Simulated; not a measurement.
Relaxed-ion elastic tensor of Pd (diamond, Fd-3m) in GPa (Voigt order), DFT-PBEsol with PAW potentials; density 7.70 g/cm³, 22.95 Å³ per atom.

|  | 1 | 2 | 3 | 4 | 5 | 6 |
|---|---|---|---|---|---|---|
| 1 | 58.5 | 96.9 | 96.9 | 0.0 | 0.0 | 0.0 |
| 2 | 96.9 | 58.5 | 96.9 | 0.0 | 0.0 | 0.0 |
| 3 | 96.9 | 96.9 | 58.5 | 0.0 | 0.0 | 0.0 |
| 4 | 0.0 | 0.0 | 0.0 | -26.6 | 0.0 | 0.0 |
| 5 | 0.0 | 0.0 | 0.0 | 0.0 | -26.6 | 0.0 |
| 6 | 0.0 | 0.0 | 0.0 | 0.0 | 0.0 | -26.6 |

Task: Is the crystal mechanically stable?

Result: No: the smallest eigenvalue of C is -38.3 GPa.

The start of the workflow was typed in or built on a structure type; neither database checked (COD, Materials Project) lists it. It is not the phase usual at ambient conditions (space group No. 225). The PBEsol relaxation kept the symmetry of its start. At this level the phase is mechanically unstable. No spin polarisation was allowed. As this level gives no gap, shear constants depend on the k-mesh and smearing (Fermi–Dirac, 0.1 eV here).

Potentials: the earlier of the program's two PAW sets. The files were generated under PBE; for other functionals the program regenerates the frozen cores, and for LDA and PBEsol the local potential too.
